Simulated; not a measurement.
**CaGaSiH (P3m1): G0W0 against its settings**

A 4-atom cell of CaGaSiH started from a crystallographic database with hydrogen sites as listed, relaxed with r2SCAN; one-shot G0W0 without spin-orbit coupling. Spin-unpolarised throughout; all numbers are computed.

```
CELL_PARAMETERS angstrom
4.06798 0.00000 0.00000
-2.03399 3.52297 0.00000
0.00000 0.00000 4.75086
ATOMIC_POSITIONS crystal
Ca 0.33333 0.66667 0.99974
Ga 0.00000 0.00000 0.55697
Si 0.66667 0.33333 0.43751
H 0.00000 0.00000 0.92128
```

Gaps are read over the mesh points alone. G0W0 here is at a finite number of bands, screening cutoff and k mesh, not at the basis limit.
```json
{"start": "r2SCAN", "potentials": "PAW", "frequency model": "contour deformation", "mesh": "6×6×4", "empty bands": "110", "screening cutoff (eV)": "80", "Kohn-Sham gap (eV)": "0.48", "G0W0 gap (eV)": "0.90", "rough cost": "3 core-minutes"}
{"start": "r2SCAN", "potentials": "PAW", "frequency model": "contour deformation", "mesh": "6×6×4", "empty bands": "256", "screening cutoff (eV)": "140", "Kohn-Sham gap (eV)": "0.48", "G0W0 gap (eV)": "0.94", "rough cost": "18 core-minutes"}
{"start": "HSE06", "potentials": "PAW", "frequency model": "contour deformation", "mesh": "6×6×4", "empty bands": "256", "screening cutoff (eV)": "140", "Kohn-Sham gap (eV)": "0.75", "G0W0 gap (eV)": "1.03", "rough cost": "23 core-minutes"}
```

The quasiparticle gap on this mesh is 0.94 eV (A to M), against 0.48 eV from r2SCAN: +0.46 eV. Renormalisation factors Z lie between 0.72 and 0.78.

Raising bands and cutoff together moves the gap by +0.04 eV (80 to 140 eV); the last step is still large, so the basis limit isn't reached. Starting from HSE06 (0.75 eV against r2SCAN's 0.48 eV) gives 1.03 eV, +0.09 eV from G0W0@r2SCAN at the same screening cutoff. r2SCAN runs take a wave cutoff of 500 eV.

Hardware used for the timed runs behind this: 2 threads of Arm Neoverse V2. The hosts were shared with other jobs. The program was a development build.
